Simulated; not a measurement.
GaAs in space group P4/mmm (No. 123; Ga on 1b, As on 1a) at seven volumes, LDA in a plane-wave PAW code, shape and atoms relaxed at each. One row is withheld.

```tsv
V (Å³/atom)	P (GPa)
17.020	9.14
17.581	?
18.142	2.55
18.703	0.00
19.264	-2.17
19.825	-3.96
20.387	-5.50
```

### Question
Fit the shown pressures and predict the withheld one.

### Answer
Third-order Birch–Murnaghan: P = (3/2)B₀(x^(7/2) − x^(5/2))[1 + (3/4)(B′ − 4)(x − 1)] with x = (V₀/V)^(2/3). Least squares on the six rows gives V₀ = 18.702 Å³/atom, B₀ = 77.88 GPa, B′ = 4.64. At V = 17.581, x = 1.0421 and P = 5.56 GPa. The run itself gave 5.55 GPa.

The first step of the workflow began from a Materials Project structure, measured or hypothetical; the Crystallography Open Database copy checked does not list it. It is not the phase usual at ambient conditions (space group No. 216). The LDA relaxation kept the symmetry of its start; its stability against distortions is not shown here.

Potentials: the earlier of the program's two PAW sets. The files were generated under PBE; for other functionals the program regenerates the frozen cores, and for LDA and PBEsol the local potential too.
